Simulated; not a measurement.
```
Ag
1.0
    0.00000     3.10815     3.10815
    3.10815     0.00000     3.10815
    3.10815     3.10815     0.00000
Ag
2
Direct
  0.50000   0.50000   0.50000
  0.75000   0.75000   0.75000
```

Question: Compute the reciprocal basis b1, b2, b3 (a_i·b_j = 2π δ_ij).

Answer: rows in 1/Å:
```
-1.0108   1.0108   1.0108
 1.0108  -1.0108   1.0108
 1.0108   1.0108  -1.0108
```

Zone volume 4.131 Å⁻³.

Question: How many irreducible k-points remain of a Γ-centred 9×9×9 mesh, with time reversal?

Answer: 35 of 729.

The structure was relaxed: PBE, not spin-polarised, no dispersion term. These elements were put into this structure type; it need not be a real phase. (spglib and pymatgen; tolerance 0.01 Å.)
